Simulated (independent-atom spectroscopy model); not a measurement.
**X-ray reflectivity of GaN / WSe₂ / Ti / SiC**

Calculated: specular X-ray reflectivity by Parratt recursion with Névot-Croce roughness and Henke factors; no beam divergence or background; θ is the grazing angle of incidence, not 2θ. Photon energy 10000 eV; layers from the top.

```
layer  density (g/cm³)  thickness (nm)  roughness of its top (nm)
  GaN             5.97             3.8                       0.38
 WSe₂             8.71            10.1                       0.97
   Ti              4.2            36.1                       0.63
  SiC             3.21       substrate                       0.49
```

| θ (°) | log₁₀ R |
| --- | --- |
| 0.07 | 0.00 |
| 0.09 | -0.01 |
| 0.11 | -0.01 |
| 0.13 | -0.01 |
| 0.15 | -0.01 |
| 0.17 | -0.02 |
| 0.19 | -0.02 |
| 0.21 | -0.02 |
| 0.23 | -0.04 |
| 0.25 | -0.07 |
| 0.27 | -0.12 |
| 0.29 | -0.22 |
| 0.31 | -0.34 |
| 0.33 | -0.61 |
| 0.35 | -0.95 |
| 0.37 | -1.43 |
| 0.39 | -2.50 |
| 0.41 | -2.41 |
| 0.43 | -2.25 |
| 0.45 | -1.94 |
| 0.47 | -1.85 |
| 0.49 | -2.03 |
| 0.51 | -2.20 |
| 0.53 | -2.32 |
| 0.55 | -2.77 |
| 0.57 | -3.71 |
| 0.59 | -3.47 |
| 0.61 | -3.38 |
| 0.63 | -2.88 |
| 0.65 | -2.62 |
| 0.67 | -2.65 |
| 0.69 | -2.71 |
| 0.71 | -2.66 |
| 0.73 | -2.75 |
| 0.75 | -3.04 |
| 0.77 | -3.25 |
| 0.79 | -3.34 |
| 0.81 | -3.69 |
| 0.83 | -3.66 |
| 0.85 | -3.34 |
| 0.87 | -3.31 |
| 0.89 | -3.29 |
| 0.91 | -3.15 |
| 0.93 | -3.13 |
| 0.95 | -3.27 |
| 0.97 | -3.37 |
| 0.99 | -3.40 |
| 1.01 | -3.60 |
| 1.03 | -3.96 |
| 1.05 | -4.00 |
| 1.07 | -4.02 |
| 1.09 | -4.18 |
| 1.11 | -3.97 |
| 1.13 | -3.79 |
| 1.15 | -3.84 |
| 1.17 | -3.88 |
| 1.19 | -3.81 |
| 1.21 | -3.86 |
| 1.23 | -4.08 |
| 1.25 | -4.23 |

The reflectivity stays below one half from 0.31° on. Away from its ends the grid shows 6 minima deeper than 0.02 in log₁₀ R, and log₁₀ R is -4.2 at 1.25°. Above the critical angle this step would barely resolve the fastest fringes.
